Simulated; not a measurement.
Question: NbC2 (MoSi2 or CaC2 type, I4/mmm) is relaxed with DFT-PBEsol with PAW potentials. What lattice parameters of the conventional cell result?

Answer: a = 3.157 Å, c = 5.861 Å.

Question: Give the free coordinates with the occupied sites.

Answer: In one choice of origin and axes:

| atom | site | symmetry | x | y | z |
|---|---|---|---|---|---|
| Nb | 2a | 4/mmm | 0.0000 | 0.0000 | 0.0000 |
| C | 4e | 4mm | 0.0000 | 0.0000 | 0.3834 |

Question: Is it a metal or does it have a gap at this level?

Answer: No gap at this level.

The start of the workflow was typed in or built on a structure type; neither database checked (COD, Materials Project) lists it. Its standing as an ambient phase is unchecked. The PBEsol relaxation kept the symmetry of its start; of distortions, only those at the zone centre were tested. The run is not spin-polarised. The volume moved by -30 % from the start of the relaxation. Its formation energy is positive at this level, so the cell may be metastable or incomplete. Scalar-relativistic: spin–orbit coupling is off unless named, which matters more the heavier the elements.

Potentials: the earlier of the program's two PAW sets. The files were generated under PBE; for other functionals the program regenerates the frozen cores, and for LDA and PBEsol the local potential too.
